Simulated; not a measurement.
The relaxed structure here is a generated cell of CdTe: the first start was made by placing the elements on the sites of a structure type, and the end was not matched to a known phase here, so it may be hypothetical. Known forms of CdTe include space group No. 216.

A relaxed structure of CdTe. Space group P4₂/mmc (No. 131). Computed with PBE (plane waves to 420 eV, PAW, scalar-relativistic).

```cif
data_Cd2Te2
_chemical_formula_sum 'Cd2 Te2'
_space_group_name_H-M_alt 'P42/mmc'
_space_group_IT_number 131
_space_group_name_Hall '-P 4c 2'
_cell_length_a 4.39324
_cell_length_b 4.39324
_cell_length_c 7.90368
_cell_angle_alpha 90.000
_cell_angle_beta 90.000
_cell_angle_gamma 90.000
loop_
_atom_site_label
_atom_site_type_symbol
_atom_site_symmetry_multiplicity
_atom_site_Wyckoff_symbol
_atom_site_fract_x
_atom_site_fract_y
_atom_site_fract_z
_atom_site_occupancy
Cd1 Cd 2 c 0.00000 0.50000 0.00000 1
Te1 Te 2 e 0.00000 0.00000 0.25000 1
```

- Volume per atom: 38.14 Å³
- Density: 5.23 g/cm³
- Band gap: zero (metallic)
- Density of states at the Fermi level: about 0.28 states/eV/atom (0.05 eV Fermi–Dirac broadening, 11×11×6 k-mesh)
- Shortest distances: Cd–Te 2.95 Å
- k-mesh: 11×11×6

Band energies at high-symmetry points (eV from the Fermi level; labels of this space group; no spin-orbit coupling), from −5 eV up to 4.7 eV:

```
point                                                           energies
-----  -----------------------------------------------------------------
Γ           -1.75 -1.75 -1.06 -0.85 -0.30 -0.30 2.19 3.23 3.90 3.90 4.44
X          -4.78 -4.44 -2.90 -1.35 -0.34 -0.30 -0.14 1.06 3.66 4.53 4.56
M       -4.17 -4.17 -3.73 -2.63 -2.63 0.42 0.56 1.21 1.21 2.36 4.24 4.37
Z                -3.87 -3.87 -1.43 -1.43 -0.84 -0.84 1.23 1.23 3.63 3.63
R           -4.60 -3.44 -3.04 -2.75 -1.24 -0.33 1.41 1.71 2.23 3.95 4.58
A      -4.12 -4.12 -2.82 -2.82 -2.03 -2.03 1.17 1.17 1.98 1.98 4.44 4.44
```

No spin polarisation in the result.

The run could not lower the symmetry of its start; a shaken copy of this end point relaxes with PBE to Pm (No. 6), 0.28 eV/atom lower.
